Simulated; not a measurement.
CdSe (P6_3mc), relaxed with PBE (plane waves, PAW): a = b = 4.3817 Å, c = 21.4609 Å, α = β = 90.00°, γ = 120.00°.

| Property | Result |
|---|---|
| gap (eV) | 0.51 |
| B₀ by P(V) fit (GPa) | 44.7 |

Q: The same phase is relaxed and computed with HSE06 in the same code. What are the cell and these values now?

A: a = 4.346 Å, b = 4.346 Å, c = 21.274 Å, α = 90.00°, β = 90.00°, γ = 120.00°.

- gap (eV) = 1.49
- B₀ by P(V) fit (GPa) = 50.3

Built on a structure type that need not be the filed one of that space group: CdSe, P6_3mc (Pearson symbol hP12). Not the usual ambient phase: CdSe, P6_3mc (Pearson symbol hP12). All cells were relaxed under the symmetry of their starts (and spin orders); stability against distortions was not tested throughout. Spin–orbit coupling is left out wherever it is not named.

Potentials: the later of the program's two PAW sets.

The program is a plane-wave DFT code.
